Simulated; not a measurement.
Relaxed MgSe (rock salt):

```xyz
2
Lattice="0.0000 2.7361 2.7361 2.7361 0.0000 2.7361 2.7361 2.7361 0.0000" Properties=species:S:1:pos:R:3 pbc="T T T"
Se     0.0000     0.0000     0.0000
Mg     2.7361     2.7361     2.7361
```

These are r2SCAN (plane waves to 500 eV, PAW, scalar-relativistic) values and carry that method's errors. k mesh 8×8×8 (Γ-centred), Fermi-Dirac smearing 0.05 eV. MgSe was relaxed with its symmetry unable to fall.

One atom of the cell was then moved (with its periodic images), all else fixed, and the forces (eV/Å) came out as:

```tsv
atom	Fx	Fy	Fz
Se1	0.000	0.000	2.279
Mg2	0.000	0.000	-2.279
```

With two atoms only their relative shift counts; take Mg2 as fixed.

Problem. Which atom was moved, and by which vector (Å)?

Solution. Se1, by (0.00, 0.00, -0.44), 0.44 Å in all.

(A displaced cell: forces are minus the slopes of the energy, force constants its curvatures, and phonons follow from these.)
